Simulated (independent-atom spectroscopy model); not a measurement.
Simulated for a thin foil from relativistic binary-encounter-Bethe cross sections with tabulated yields, Coster-Kronig feeding and branching; no absorption or detector response. Only a fixed set of main lines is modelled (Kα, Kβ; from Sc Lℓ, Lη, Lα, Lβ1-4,6,15, Lγ1-3; from Gd Mα and Mβ, which are rough), and Siegbahn partners within 80 eV are merged at their weighted mean. Lines under 0.5 % are left out. Conditions: 200 keV beam, spectrum up to 20 keV.

Q: Every element of the compound shows at least one peak. Which elements are present, and in what ratio?

```
energy (keV)  relative intensity
       0.277                 7.4
       0.678                 4.2
       0.693                 1.1
       0.776                47.4
       0.791                13.6
       0.866                 2.6
       1.709               100.0
       1.766                31.3
       6.925                57.0
       7.173                 2.5
       7.649                 7.7
       8.140                55.1
       8.428                0.62
       9.213                 4.4
       9.316                0.61
       9.343                23.2
       9.488                 5.5
       9.651                 9.7
      10.895                 4.3
      11.251                 2.5
```

In this model the signal per atom, relative to the largest, is 0.223 for the peak at 0.277, 0.570 for the peak at 6.925, 1.00 for the peak at 1.709.

A: Ta₃Co₃C. Assignments: 0.277 C Kα1,2, 0.678 Co Lℓ, 0.693 Co Lη, 0.776 Co Lα1,2, 0.791 Co Lβ1, 0.866 Co Lβ3,4, 1.709 Ta Mα1,2, 1.766 Ta Mβ, 6.925 Co Kα1,2, 7.173 Ta Lℓ, 7.649 Co Kβ1,3, 8.140 Ta Lα1,2, 8.428 Ta Lη, 9.213 Ta Lβ4, 9.316 Ta Lβ6, 9.343 Ta Lβ1, 9.488 Ta Lβ3, 9.651 Ta Lβ2,15, 10.895 Ta Lγ1, 11.251 Ta Lγ2,3. Intensity over signal per atom gives C 7.4/0.223 ≈ 33, Co 57.0/0.570 ≈ 100, Ta 100.0/1.00 ≈ 100, in the ratio 1 : 3 : 3.
